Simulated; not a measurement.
# ZrHg: strain and displacement

```yaml
crystal:
  lattice:
    - [3.14801, 0.00000, 0.00000]
    - [0.00000, 3.14801, 0.00000]
    - [0.00000, 0.00000, 4.28170]
  atoms:
    - { symbol: Zr, position: [0.50000, 0.50000, 0.50000] }
    - { symbol: Hg, position: [0.00000, 0.00000, 0.00000] }
```

Atom numbers follow the list: Zr1, Hg2.

The conventional cell has a = 3.148 Å, b = 3.148 Å, c = 4.282 Å, α = 90.00°, β = 90.00°, γ = 90.00°. Around Zr (atom 1) lie 8 Hg at 3.09 Å and 4 Zr at 3.15 Å. Hg (atom 2) has 8 Zr at 3.09 Å and 4 Hg at 3.15 Å as nearest neighbours.

Structure from Materials Project entry mp-2510 (possibly hypothetical), not relaxed further.

Spin–orbit coupling is left out, though it moves levels of the heavy atoms by tenths of an eV or more.

Theory: DFT, PBEsol, all-electron PAW with datasets made for the crystal, scalar-relativistic.

Sampling and basis: a Γ-centred 12×12×9 k mesh, Fermi–Dirac smearing of 0.03 eV, cutoff 260 eV (chosen by the program for this cell), no spin polarisation.

The unchanged cell is at -3.82 GPa.

In a metal, stresses and small energies carry noise from the k mesh.

x, y and z are the Cartesian axes of the cell as listed; fractional coordinates follow a strain, and an engineering shear is twice the off-diagonal strain component.

(1) One change gave: energy change +3 meV/atom; stress change (xx, yy, zz, yz, xz, xy) 0.41, 0.41, -1.36, 0.00, 0.00, 0.00 GPa, compression positive. Which change was it?
A. z strained by +2 % at fixed volume
B. atom 1 (Zr) moved by (0.0849, 0.0849, 0.0000) Å
C. z strained by +1.5 % at fixed volume

## Answers

(1) A. For z strained by +1.5 % at fixed volume: energy change +2 meV/atom; stress change (xx, yy, zz, yz, xz, xy) 0.30, 0.30, -1.01, 0.00, 0.00, 0.00 GPa, compression positive. For atom 1 (Zr) moved by (0.0849, 0.0849, 0.0000) Å: energy change +9 meV/atom; stress change (xx, yy, zz, yz, xz, xy) 0.26, 0.26, 0.42, 0.00, 0.00, 0.16 GPa, compression positive; change of the force on Zr1 (-0.220, -0.220, 0.000) eV/Å.

Run times: 4 timed runs behind this (inputs of 2 atoms) took 11 to 25 s of wall time each, on one thread (processor not recorded). Launch command of the longest: `dft run input.yaml --threads 1 --pin off --max-ram 2048MiB --backend cpu --events-out ev --progress --plain --runs-dir out`. The program was a development build.
